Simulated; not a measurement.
Relaxed NbN (rock salt):

```yaml
crystal:
  lattice:
    - [0.00000, 2.21059, 2.21059]
    - [2.21059, 0.00000, 2.21059]
    - [2.21059, 2.21059, 0.00000]
  atoms:
    - { symbol: N, position: [0.00000, 0.00000, 0.00000] }
    - { symbol: Nb, position: [0.50000, 0.50000, 0.50000] }
```

The numbers are results of PBE (plane waves to 420 eV, PAW, scalar-relativistic), not measurements. k mesh 15×15×15 (Γ-centred), Fermi-Dirac smearing 0.05 eV. With partly filled bands, energies and forces of such displacements shift with the k mesh and the smearing. NbN is run without spin polarisation. NbN was relaxed with its symmetry unable to fall. The PAW data are the program's earlier set. This is a high-temperature form of NbN.

One atom of the cell was then moved (with its periodic images), all else fixed, and the forces (eV/Å) came out as:

| atom | Fx | Fy | Fz |
|---|---|---|---|
| N1 | 1.599 | 1.599 | 0.000 |
| Nb2 | -1.599 | -1.599 | 0.000 |

With two atoms only their relative shift counts; take N1 as fixed.

Question: Which atom was moved, and by which vector (Å)?

Answer: Nb2, by (0.19, 0.19, 0.00), 0.26 Å in all.

(A displaced cell: forces are minus the slopes of the energy, force constants its curvatures, and phonons follow from these.)
